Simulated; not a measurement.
Task: Each is relaxed and computed with plane-wave PAW PBEsol. Which is the only metal?
(A) SiO2, P4_2/nmc (Si on 2a, O on 4d)
(B) SiRu2, P4/nmm (Ru on 2a, Ru on 2c, Si on 2c)
(C) CdSiN2, R-3m (Cd on 3a, Si on 3b, N on 6c)
(D) SiC3, P-4m2 (C on 1a, C on 2g, Si on 1c)

Result: B, SiRu2, P4/nmm (Ru on 2a, Ru on 2c, Si on 2c). SiRu2: metal; CdSiN2: gap 1.26 eV (indirect); SiO2: gap 5.04 eV (indirect); SiC3: gap 1.15 eV (indirect). Constructed cells (a structure type filled with these elements, in neither database checked): SiRu2, P4/nmm (Ru on 2a, Ru on 2c, Si on 2c); SiO2, P4_2/nmc (Si on 2a, O on 4d). Typed or built starts, not in the databases checked: CdSiN2, R-3m (Cd on 3a, Si on 3b, N on 6c); SiC3, P-4m2 (C on 1a, C on 2g, Si on 1c). Not the usual ambient phase: SiO2, P4_2/nmc (Si on 2a, O on 4d). All cells were relaxed under the symmetry of their starts (and spin orders); stability against distortions was not tested throughout. Rows with no word on spin ran without spin polarisation. Spin–orbit coupling is left out wherever it is not named.

Potentials: the earlier of the program's two PAW sets. The files were generated under PBE; for other functionals the program regenerates the frozen cores, and for LDA and PBEsol the local potential too.
